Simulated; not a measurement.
A run. Input:

Input:
```yaml
crystal:
  lattice:
    - [2.1631404303, 1.2488897098, 3.82382175]
    - [-2.1631404303, 1.2488897098, 3.82382175]
    - [0.0, -2.4977794195, 3.82382175]
  atoms:
    - { symbol: Sb, position: [0.2320854694, 0.2320854694, 0.2320854694] }
    - { symbol: Sb, position: [0.7679145306, 0.7679145306, 0.7679145306] }
kpoints:
  mp_grid: { grid: [12, 12, 12] }
hamiltonian:
  xc: r2scan
  dispersion: d4
  pseudopotentials: { paw: { folder: ./paw }, kind: paw }
scf:
  occupations: { method: gaussian, width: 0.05 }
relax:
  f_tol: 0.01
  max_steps: 60
  cell: { stress_tol: 0.008 }
output: { eigenvalues: true }
```

Output (shortened):

```
Pseudopotential: Sb, paw, valence charge 15
Functional definition: r2SCAN
Crystal: 2 atoms, lattice volume = 61.981 Å³
Basis set: ecut = 500 eV, 1579 PW (Γ), exchange–correlation on 144×144×144 points (64 copies of the dense FFT grid, shifted against one another)
Bands: 19, of which v1, the nominal top of the filled ones, is band 15 counted from 1 (14 counted from 0)
Symmetry: 12 space group operations
Space group: R-3m (ITA 166), of the structure as read, at distance tolerance 4.0e-5 Å
k-points: 189 of 1728
SCF 1 converged in 6 iterations: F = -12998.724227 eV  dr2 = 3.12e-8
relax step   1: F+E_penalty+E_count = -12998.72422686 eV  Δ(F+E_penalty+E_count) = +0.000e0 eV  max|allowed force component| = 3.417e-2 eV/Å  Δτ_max = 0.0000 Å  P = -0.018 GPa  Ω = 61.981 Å³  (6 SCF iters, dr2 threshold 1.00e-7 eV, accepted)
Crystal: 2 atoms, lattice volume = 61.848 Å³
Basis set: ecut = 500 eV, 1567 PW (Γ), exchange–correlation on 144×144×144 points (64 copies of the dense FFT grid, shifted against one another)
SCF 2 converged in 4 iterations: F = -12998.724415 eV  dr2 = 6.69e-8
relax step   2: F+E_penalty+E_count = -12998.72441482 eV  Δ(F+E_penalty+E_count) = -1.880e-4 eV  max|allowed force component| = 2.249e-2 eV/Å  Δτ_max = 0.0065 Å  P = -0.092 GPa  Ω = 61.848 Å³  energy of the carried Pulay correction = +1.171e-5 eV  (4 SCF …
Crystal: 2 atoms, lattice volume = 61.762 Å³
SCF 3 converged in 3 iterations: F = -12998.724554 eV  dr2 = 8.00e-8
relax step   3: F+E_penalty+E_count = -12998.72455390 eV  Δ(F+E_penalty+E_count) = -1.391e-4 eV  max|allowed force component| = 4.459e-3 eV/Å  Δτ_max = 0.0004 Å  P = -0.025 GPa  Ω = 61.762 Å³  energy of the carried Pulay correction = +1.929e-5 eV  (3 SCF …
Crystal: 2 atoms, lattice volume = 61.687 Å³
SCF 4 converged in 4 iterations: F = -12998.724595 eV  dr2 = 9.36e-9
relax step   4: F+E_penalty+E_count = -12998.72459498 eV  Δ(F+E_penalty+E_count) = -4.108e-5 eV  max|allowed force component| = 1.043e-3 eV/Å  Δτ_max = 0.0009 Å  P = -0.007 GPa  Ω = 61.687 Å³  energy of the carried Pulay correction = +2.593e-5 eV  (4 SCF …
Crystal: 2 atoms, lattice volume = 61.687 Å³
SCF 5 converged in 6 iterations: F = -12998.724567 eV  dr2 = 5.21e-14
relax step   5: F+E_penalty+E_count = -12998.72456748 eV  Δ(F+E_penalty+E_count) = +2.750e-5 eV  max|allowed force component| = 1.024e-3 eV/Å  Δτ_max = 0.0000 Å  P = -0.007 GPa  Ω = 61.687 Å³  stress off target by 8.50e-3 GPa  SCF on the basis re-selected at …
Crystal: 2 atoms, lattice volume = 61.682 Å³
SCF 6 converged in 4 iterations: F = -12998.724568 eV  dr2 = 2.67e-11
relax step   6: F+E_penalty+E_count = -12998.72456813 eV  Δ(F+E_penalty+E_count) = -6.500e-7 eV  max|allowed force component| = 2.862e-5 eV/Å  Δτ_max = 0.0001 Å  P = +0.000 GPa  Ω = 61.682 Å³  energy of the carried Pulay correction = +4.230e-7 eV  (4 SCF …
Crystal: 2 atoms, lattice volume = 61.682 Å³
SCF 7 converged in 4 iterations: F = -12998.724568 eV  dr2 = 1.33e-13
relax step   7: F+E_penalty+E_count = -12998.72456755 eV  Δ(F+E_penalty+E_count) = +5.774e-7 eV  max|allowed force component| = 3.082e-5 eV/Å  Δτ_max = 0.0000 Å  P = +0.000 GPa  Ω = 61.682 Å³  stress off target by 4.11e-4 GPa  SCF on the basis re-selected at …
SCF converged after 4 iterations
Stability not checked: this state was not tested for a lower state beside it, because too few of the mixer's solves of this state at the end of the SCF gave a …
Free energy (F): -12998.724568 eV
Harris-Foulkes:  -12998.724568 eV  (|F-HF|=0.00e0)
Internal energy: -12998.724399 eV  (E = F + TS)
E sigma→0 (E₀):  -12998.724483 eV
Entropy (-TS):   -0.000169 eV (-0.085 meV/atom)
Fermi energy:    10.035641 eV
--- Per-component energies (eV) ---
  E_band       = -361.691985
  E_kinetic    = 323.685043
  E_local      = -3203.186040  (includes V_loc(G=0)·N_el)
  E_nonlocal   = 779.470724
  E_hartree    = 1327.367040
  E_xc         = -181.483002
  E_vxc        = -190.748840  (∫ρ·V_xc dr)
  E_paw        = -9132.667451  (= ΣΔE_a)
  E_vpaw       = -736.920080  (= ΣTr[D̂ρ^β])
  E_aug_tail   = 0.000085  (compensation charges beyond the density's cutoff)
  E_vtau       = 11.273049  (kinetic-family band-sum trace: ∫τ·v_τ [+ j·A + Jᵃ·Aᵃ] dr)
  E_ewald      = -2912.588910
  E_disp       = -0.334002  (pairwise vdW)
  E_core_change = 1.012114  (= ΣΔE_core)
  E_smearing   = -0.000169  (= −TS)
  E_closure    = 0.000000  (closes the sum)
  Σ components = -12998.724568   (vs F -12998.724568, Δ=0.00e0)
--- Forces (eV/Å), atoms counted from 1 ---
  atom   1  Sb     0.00000000     0.00000000     0.00003082
  atom   2  Sb     0.00000000     0.00000000    -0.00003082
  max |Σ_I F_I| component: 1.85e-17 eV/Å
--- Stress (GPa, compression-positive) ---
        0.000411       0.000000       0.000000
        0.000000       0.000411       0.000000
        0.000000       0.000000       0.000254
  P = ⅓ Tr σ = 0.0004 GPa (0.004 kbar)
--- Band table (eV; the first three rows and the last of 189) ---
  k-point 0: bands = ["-20.3564", "-20.3564", "-20.2647", "-20.2647", "-20.2338", "-20.1451", "-20.1451", "-20.1361", "-20.0629", "-20.0629", "-3.2384", "5.0389", "7.7121", "7.9841", "7.9841", "12.0357", "12.6895", "12.6895", "15.4947"]
  k-point 1: bands = ["-20.3537", "-20.3523", "-20.2633", "-20.2622", "-20.2321", "-20.1470", "-20.1462", "-20.1381", "-20.0669", "-20.0659", "-3.1588", "4.6589", "7.7477", "7.9628", "8.1329", "12.0255", "12.4949", "12.5128", "15.1188"]
  k-point 2: bands = ["-20.3459", "-20.3404", "-20.2593", "-20.2551", "-20.2271", "-20.1525", "-20.1502", "-20.1434", "-20.0784", "-20.0744", "-2.9212", "3.7810", "7.7530", "7.9113", "8.4789", "11.7949", "12.0416", "12.0499", "14.8913"]
  k-point 188: bands = ["-20.3090", "-20.3090", "-20.2472", "-20.2472", "-20.2147", "-20.1572", "-20.1572", "-20.1533", "-20.1155", "-20.1155", "-1.7153", "0.7118", "8.4877", "8.4877", "9.6195", "10.1186", "10.1186", "11.2326", "17.3806"]
--- Relaxed structure (5 steps of the walk, 5 accepted, 2 SCFs on fresh bases) ---
  F+E_penalty+E_count = -12998.72456755 eV   max|allowed force component| = 3.082e-5 eV/Å   (the final SCF, on the basis selected at the relaxed cell)
  cell:  # Å, volume = 61.6817 Å³
    - [2.1645548822364318, 1.2497063439514873, 3.8003928026785245]
    - [-2.1645548822364318, 1.2497063439514873, 3.8003928026785245]
    - [0.0, -2.4994126878532805, 3.8003928026948657]
  atoms:
    - { symbol: Sb, position: [0.2326814149220806, 0.2326814149220806, 0.23268141492208064] }
    - { symbol: Sb, position: [0.7673185850779194, 0.7673185850779194, 0.7673185850779195] }
```

Cost: roughly 2.4 core-minutes on shared cores.

Symmetry was held in the r²SCAN+D4 relaxation. Spin–orbit coupling is left out wherever it is not named.

Potentials: the earlier of the program's two PAW sets. The files were generated under PBE; for other functionals the program regenerates the frozen cores, and for LDA and PBEsol the local potential too.

The program is a plane-wave DFT code.
